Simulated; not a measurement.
### Question
Each is relaxed and computed with LDA (plane waves, PAW). Which is the only one with a gap?
A. BP, Pnma (B on 4c, P on 4c)
B. P2W, Cmc2_1 (P on 4a, P on 4a, W on 4a)
C. TaP, I4_1md (Ta on 4a, P on 4a)
D. MoP2, Cmc2_1 (Mo on 4a, P on 4a, P on 4a)

### Answer
A, BP, Pnma (B on 4c, P on 4c). BP: gap 0.61 eV (indirect); MoP2: metal; TaP: metal; P2W: metal. Typed or built starts, not in the databases checked: BP, Pnma (B on 4c, P on 4c). Not the usual ambient phase: BP, Pnma (B on 4c, P on 4c). Standing as an ambient phase not checked: MoP2, Cmc2_1 (Mo on 4a, P on 4a, P on 4a); TaP, I4_1md (Ta on 4a, P on 4a); P2W, Cmc2_1 (P on 4a, P on 4a, W on 4a). All cells were relaxed under the symmetry of their starts (and spin orders); stability against distortions was not tested throughout. Rows with no word on spin ran without spin polarisation. Spin–orbit coupling is left out wherever it is not named.

Potentials: the earlier of the program's two PAW sets. The files were generated under PBE; for other functionals the program regenerates the frozen cores, and for LDA and PBEsol the local potential too.
